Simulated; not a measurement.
LaOs$_{2}$ (cubic Laves (MgCu2 type), Fd-3m) at seven volumes, r²SCAN (plane waves, PAW), scaled uniformly. One row is withheld.

```csv
V (Å³/atom),P (GPa)
17.477,22.10
18.053,13.56
18.629,6.25
19.205,0.01
19.781,?
20.358,-9.84
20.934,-13.70
```

Fit the shown pressures and predict the withheld one.

Third-order Birch–Murnaghan: P = (3/2)B₀(x^(7/2) − x^(5/2))[1 + (3/4)(B′ − 4)(x − 1)] with x = (V₀/V)^(2/3). Least squares on the six rows gives V₀ = 19.207 Å³/atom, B₀ = 191.3 GPa, B′ = 4.27. At V = 19.781, x = 0.9806 and P = -5.29 GPa. The run itself gave -5.31 GPa.

The workflow started from an entry of the Crystallography Open Database (COD). Whether it is the stable phase at ambient conditions was not checked. The cell was relaxed with r²SCAN under the symmetry of its start; whether a distortion lowers the energy is not shown. The run is not spin-polarised. Spin–orbit coupling is left out wherever it is not named.

Potentials: the later of the program's two PAW sets.
